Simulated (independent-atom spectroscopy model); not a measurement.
# X-ray reflectivity of Ni / SrTiO₃

Model calculation of the specular X-ray reflectivity by Parratt recursion with Névot-Croce roughness and Henke factors; no beam divergence or background; θ is the grazing angle of incidence, not 2θ. Photon energy 8047.8 eV; layers from the top.

```csv
layer,density (g/cm³),thickness (nm),roughness of its top (nm)
Ni,8.67,41.7,0.97
SrTiO₃,5.12,substrate,0.38
```

(θ (°), log₁₀ R): (0.070, 0.00), (0.090, 0.00), (0.110, -0.01), (0.130, -0.01), (0.150, -0.01), (0.170, -0.01), (0.190, -0.01), (0.210, -0.01), (0.230, -0.01), (0.250, -0.02), (0.270, -0.02), (0.290, -0.02), (0.310, -0.02), (0.330, -0.03), (0.350, -0.04), (0.370, -0.05), (0.390, -0.11), (0.410, -0.73), (0.430, -0.61), (0.450, -1.34), (0.470, -0.91), (0.490, -1.25), (0.510, -1.82), (0.530, -1.34), (0.550, -1.43), (0.570, -2.07), (0.590, -2.04), (0.610, -1.70), (0.630, -1.83), (0.650, -2.45), (0.670, -2.51), (0.690, -2.08), (0.710, -2.10), (0.730, -2.56), (0.750, -3.17), (0.770, -2.54), (0.790, -2.37), (0.810, -2.58), (0.830, -3.32), (0.850, -3.27), (0.870, -2.75), (0.890, -2.70), (0.910, -3.05), (0.930, -4.08), (0.950, -3.42), (0.970, -3.00), (0.990, -3.03), (1.010, -3.48), (1.030, -4.89), (1.050, -3.63)

The reflectivity stays below one half from 0.41° on. Away from its ends the grid shows 9 minima deeper than 0.02 in log₁₀ R, and log₁₀ R is -3.6 at 1.05°.
